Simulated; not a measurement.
Input file for the program:

Input:
```yaml
crystal:
  lattice:
    - [4.453262664, 0.0, 0.0]
    - [0.0, 4.453262664, 0.0]
    - [0.0, 0.0, 5.7486405032]
  atoms:
    - { symbol: N, position: [0.0873069351, 0.0873069351, 0.0] }
    - { symbol: N, position: [0.5873069351, 0.4126930649, 0.5] }
    - { symbol: N, position: [0.4126930649, 0.5873069351, 0.5] }
    - { symbol: N, position: [0.9126930649, 0.9126930649, 0.0] }
kpoints:
  mp_grid: { grid: [6, 6, 5] }
basis: { xc_grid: 2 }
hamiltonian:
  xc: pbesol
  pseudopotentials: { kind: paw }
scf:
  occupations: { method: gaussian, width: 0.01 }
relax:
  f_tol: 0.01
  max_steps: 60
  cell: { stress_tol: 0.008 }
output: { eigenvalues: true }
```

Output (shortened):

```
Pseudopotential: N, paw, valence charge 5
Functional definition: PBEsol
Crystal: 4 atoms, lattice volume = 114.004 Å³
Basis set: ecut = 420 eV, 2219 PW (Γ), exchange–correlation on 60×60×80 points (8 copies of the dense FFT grid, shifted against one another)
Bands: 14, of which v1, the nominal top of the filled ones, is band 10 counted from 1 (9 counted from 0)
Symmetry: 16 space group operations
Space group: P42/mnm (ITA 136), of the structure as read, at distance tolerance 4.8e-5 Å
k-points: 30 of 180
SCF 1 converged in 6 iterations: F = -1513.925358 eV  dr2 = 2.76e-10
relax step   1: F+E_penalty+E_count = -1513.92535799 eV  Δ(F+E_penalty+E_count) = +0.000e0 eV  max|allowed force component| = 9.538e-3 eV/Å  Δτ_max = 0.0000 Å  P = +0.027 GPa  Ω = 114.004 Å³  (6 SCF iters, dr2 threshold 1.00e-7 eV, accepted)
Crystal: 4 atoms, lattice volume = 114.144 Å³
Basis set: ecut = 420 eV, 2291 PW (Γ), exchange–correlation on 60×60×80 points (8 copies of the dense FFT grid, shifted against one another)
SCF 2 converged in 4 iterations: F = -1513.925089 eV  dr2 = 1.20e-9
relax step   2: F+E_penalty+E_count = -1513.92508911 eV  Δ(F+E_penalty+E_count) = +2.689e-4 eV  max|allowed force component| = 8.295e-4 eV/Å  Δτ_max = 0.0002 Å  P = +0.008 GPa  Ω = 114.144 Å³  energy of the carried Pulay correction = -2.804e-4 eV  (4 SCF …
Crystal: 4 atoms, lattice volume = 114.390 Å³
SCF 3 converged in 5 iterations: F = -1513.924606 eV  dr2 = 7.75e-11
relax step   3: F+E_penalty+E_count = -1513.92460637 eV  Δ(F+E_penalty+E_count) = +4.827e-4 eV  max|allowed force component| = 3.403e-3 eV/Å  Δτ_max = 0.0005 Å  P = -0.004 GPa  Ω = 114.390 Å³  energy of the carried Pulay correction = -7.713e-4 eV  (5 SCF …
Crystal: 4 atoms, lattice volume = 114.390 Å³
SCF 4 converged in 5 iterations: F = -1513.925452 eV  dr2 = 2.46e-13
relax step   4: F+E_penalty+E_count = -1513.92545214 eV  Δ(F+E_penalty+E_count) = -8.458e-4 eV  max|allowed force component| = 3.272e-3 eV/Å  Δτ_max = 0.0000 Å  P = +0.008 GPa  Ω = 114.390 Å³  stress off target by 8.95e-3 GPa  SCF on the basis re-selected at …
Crystal: 4 atoms, lattice volume = 114.777 Å³
Basis set: ecut = 420 eV, 2307 PW (Γ), exchange–correlation on 60×60×80 points (8 copies of the dense FFT grid, shifted against one another)
SCF 5 converged in 5 iterations: F = -1513.924700 eV  dr2 = 1.37e-10
relax step   5: F+E_penalty+E_count = -1513.92470025 eV  Δ(F+E_penalty+E_count) = +7.519e-4 eV  max|allowed force component| = 1.145e-3 eV/Å  Δτ_max = 0.0008 Å  P = +0.004 GPa  Ω = 114.777 Å³  energy of the carried Pulay correction = -7.753e-4 eV  (5 SCF …
Crystal: 4 atoms, lattice volume = 115.117 Å³
SCF 6 converged in 6 iterations: F = -1513.924018 eV  dr2 = 4.81e-13
relax step   6: F+E_penalty+E_count = -1513.92401805 eV  Δ(F+E_penalty+E_count) = +6.822e-4 eV  max|allowed force component| = 4.869e-4 eV/Å  Δτ_max = 0.0007 Å  P = +0.001 GPa  Ω = 115.117 Å³  energy of the carried Pulay correction = -1.464e-3 eV  (6 SCF iters, accepted)
Crystal: 4 atoms, lattice volume = 115.117 Å³
SCF 7 converged in 5 iterations: F = -1513.925585 eV  dr2 = 2.57e-13
relax step   7: F+E_penalty+E_count = -1513.92558549 eV  Δ(F+E_penalty+E_count) = -1.567e-3 eV  max|allowed force component| = 7.585e-4 eV/Å  Δτ_max = 0.0000 Å  P = +0.010 GPa  Ω = 115.117 Å³  stress off target by 1.21e-2 GPa  SCF on the basis re-selected at …
Crystal: 4 atoms, lattice volume = 115.637 Å³
SCF 8 converged in 5 iterations: F = -1513.924567 eV  dr2 = 3.27e-10
relax step   8: F+E_penalty+E_count = -1513.92456706 eV  Δ(F+E_penalty+E_count) = +1.018e-3 eV  max|allowed force component| = 1.206e-3 eV/Å  Δτ_max = 0.0010 Å  P = -0.006 GPa  Ω = 115.637 Å³  energy of the carried Pulay correction = -1.022e-3 eV  (5 SCF …
Crystal: 4 atoms, lattice volume = 115.399 Å³
SCF 9 converged in 5 iterations: F = -1513.925059 eV  dr2 = 4.59e-11
relax step   9: F+E_penalty+E_count = -1513.92505933 eV  Δ(F+E_penalty+E_count) = -4.923e-4 eV  max|allowed force component| = 1.102e-3 eV/Å  Δτ_max = 0.0003 Å  P = -0.001 GPa  Ω = 115.399 Å³  energy of the carried Pulay correction = -5.350e-4 eV  (5 SCF …
Crystal: 4 atoms, lattice volume = 115.399 Å³
SCF 10 converged in 5 iterations: F = -1513.925588 eV  dr2 = 3.26e-13
relax step  10: F+E_penalty+E_count = -1513.92558798 eV  Δ(F+E_penalty+E_count) = -5.286e-4 eV  max|allowed force component| = 9.251e-4 eV/Å  Δτ_max = 0.0000 Å  P = +0.006 GPa  Ω = 115.399 Å³  stress off target by 7.42e-3 GPa  SCF on the basis re-selected at …
SCF converged after 5 iterations
Stability not checked: this state was not tested for a lower state beside it, because too few of the mixer's solves of this state at the end of the SCF gave a …
Free energy (F): -1513.925588 eV
Harris-Foulkes:  -1513.925588 eV  (|F-HF|=8.64e-12)
Internal energy: -1513.925588 eV  (E = F + TS)
E sigma→0 (E₀):  -1513.925588 eV
Fermi energy:    -2.907431 eV
--- Per-component energies (eV) ---
  E_band       = -230.936574
  E_kinetic    = 500.078449
  E_local      = -1638.328277  (includes V_loc(G=0)·N_el)
  E_nonlocal   = 192.730886
  E_hartree    = 540.067350
  E_xc         = -226.574185
  E_vxc        = -288.026439  (∫ρ·V_xc dr)
  E_paw        = -490.376359  (= ΣΔE_a)
  E_vpaw       = -77.526236  (= ΣTr[D̂ρ^β])
  E_aug_tail   = 0.000339  (compensation charges beyond the density's cutoff)
  E_ewald      = -391.636187
  E_core_change = 0.112395  (= ΣΔE_core)
  E_smearing   =  0.000000  (= −TS)
  E_closure    =  0.000000  (closes the sum)
  Σ components = -1513.925588   (vs F -1513.925588, Δ=0.00e0)
--- Forces (eV/Å), atoms counted from 1 ---
  atom   1  N     -0.00092506    -0.00092506     0.00000000
  atom   2  N     -0.00092506     0.00092506     0.00000000
  atom   3  N      0.00092506    -0.00092506     0.00000000
  atom   4  N      0.00092506     0.00092506     0.00000000
  max |Σ_I F_I| component: 2.08e-17 eV/Å
--- Stress (GPa, compression-positive) ---
        0.007421       0.000000       0.000000
        0.000000       0.007421       0.000000
        0.000000       0.000000       0.004437
  P = ⅓ Tr σ = 0.0064 GPa (0.064 kbar)
--- Band table (eV; the first three rows and the last of 30) ---
  k-point 0: bands = ["-24.6875", "-24.6635", "-9.8766", "-9.8766", "-8.3493", "-8.0713", "-8.0713", "-8.0109", "-7.1690", "-6.6874", "0.7988", "1.4152", "1.6295", "1.6295"]
  k-point 1: bands = ["-24.6851", "-24.6656", "-9.8754", "-9.8754", "-8.3308", "-8.0727", "-8.0727", "-8.0667", "-7.0992", "-6.7194", "0.8540", "1.3523", "1.6250", "1.6250"]
  k-point 2: bands = ["-24.6791", "-24.6717", "-9.8736", "-9.8736", "-8.2736", "-8.1779", "-8.0751", "-8.0751", "-6.9528", "-6.8127", "1.0012", "1.1916", "1.6166", "1.6166"]
  k-point 29: bands = ["-24.6674", "-24.6674", "-10.0568", "-10.0568", "-8.2530", "-8.2530", "-8.1546", "-8.1546", "-6.6137", "-6.6137", "1.3460", "1.3460", "1.9728", "1.9728"]
--- Relaxed structure (7 steps of the walk, 7 accepted, 3 SCFs on fresh bases) ---
  F+E_penalty+E_count = -1513.92558798 eV   max|allowed force component| = 9.251e-4 eV/Å   (the final SCF, on the basis selected at the relaxed cell)
  cell:  # Å, volume = 115.3988 Å³
    - [4.476395679018156, 0.0, 0.0]
    - [0.0, 4.476395679018156, 0.0]
    - [0.0, 0.0, 5.7589651515770655]
  atoms:
    - { symbol: N, position: [0.0868643667306825, 0.0868643667306825, 0.0] }
    - { symbol: N, position: [0.5868643667306827, 0.4131356332693175, 0.49999999999999994] }
    - { symbol: N, position: [0.4131356332693175, 0.5868643667306827, 0.49999999999999994] }
    - { symbol: N, position: [0.9131356332693175, 0.9131356332693175, 0.0] }
```

Cost: around 40 core-seconds (rough) on shared cores.

Space group P4_2/mnm. The start of the workflow was typed in or built on a structure type; the Crystallography Open Database copy checked does not list it. It is not the usual solid phase (space group No. 205). The PBEsol relaxation kept the symmetry of its start; whether a distortion lowers the energy is not shown. The substance is a gas or liquid at ambient conditions. A crystal of weakly bound units computed without a dispersion correction: the cell and the soft elastic constants depend strongly on that.

Potentials: the later of the program's two PAW sets.

The program is a plane-wave DFT code.
